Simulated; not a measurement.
The relaxed structure here is a generated cell of MoP: the first start was made by placing the elements on the sites of a structure type, and the end was not matched to a known phase here, so it may be hypothetical.

One stationary structure of MoP. Calculation: PBEsol (plane waves to 420 eV, PAW, scalar-relativistic).

```
CELL_PARAMETERS angstrom
      4.79440     0.00000     0.00000
      0.00000     4.79440     0.00000
      0.00000     0.00000     4.79440
ATOMIC_POSITIONS crystal
  Mo 0.12503 0.12503 0.12503
  Mo 0.62503 0.37497 0.87497
  Mo 0.87497 0.62503 0.37497
  Mo 0.37497 0.87497 0.62503
  P  0.83773 0.83773 0.83773
  P  0.33773 0.66227 0.16227
  P  0.16227 0.33773 0.66227
  P  0.66227 0.16227 0.33773
```

Question: Find the space group and the Wyckoff positions (tolerance 0.01 Å).

Answer: Space group P2₁3 (No. 198); a = b = c = 4.7944 Å, α = β = γ = 90.00°

```csv
atom,site,symmetry,x,y,z
Mo,4a,.3.,0.1250,0.1250,0.1250
P,4a,.3.,0.8377,0.8377,0.8377
```

This is the AFLOW prototype AB_cP8_198_a_a (B20, as in FeSi).

Question: Give the shortest distances between elements (the closest pairs, up to four, under 3.6 Å).

Answer: Mo–P 2.39 Å; Mo–Mo 2.94 Å; P–P 2.98 Å.

```yaml
volume_per_atom: 13.78 Å³
band_gap: zero (metallic)
Density of states at the Fermi level: about 0.70 states/eV/atom (0.05 eV Fermi–Dirac broadening, 10×10×10 k-mesh)
```

The calculation was run without spin polarisation, so it doesn't test for magnetism.

The run could not lose the symmetry of its start: the end is stationary, and may be a saddle point rather than a minimum.
